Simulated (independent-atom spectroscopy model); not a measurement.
**X-ray reflectivity of InSb / Al₂O₃ / SiO₂**

Calculated: specular X-ray reflectivity by Parratt recursion with Névot-Croce roughness and Henke factors; no beam divergence or background; θ is the grazing angle of incidence, not 2θ. Photon energy 6930.3 eV; layers from the top.

```
layer  density (g/cm³)  thickness (nm)  roughness of its top (nm)
 InSb             5.08            52.7                       0.71
Al₂O₃              3.8            5.19                       0.37
 SiO₂              2.2       substrate                       0.81
```

(θ (°), log₁₀ R): (0.070, -0.02), (0.090, -0.03), (0.110, -0.04), (0.130, -0.05), (0.150, -0.06), (0.170, -0.07), (0.190, -0.08), (0.210, -0.09), (0.230, -0.11), (0.250, -0.12), (0.270, -0.15), (0.290, -0.18), (0.310, -0.22), (0.330, -0.30), (0.350, -0.46), (0.370, -0.67), (0.390, -0.89), (0.410, -1.04), (0.430, -1.21), (0.450, -1.34), (0.470, -1.44), (0.490, -1.60), (0.510, -1.66), (0.530, -1.74), (0.550, -1.91), (0.570, -1.95), (0.590, -1.96), (0.610, -2.13), (0.630, -2.28), (0.650, -2.19), (0.670, -2.22), (0.690, -2.48), (0.710, -2.59), (0.730, -2.42), (0.750, -2.45), (0.770, -2.76), (0.790, -2.89), (0.810, -2.65), (0.830, -2.64), (0.850, -2.96)

The reflectivity stays below one half from 0.33° on. Away from its ends the grid shows 3 minima deeper than 0.02 in log₁₀ R, and log₁₀ R is -3.0 at 0.85°.
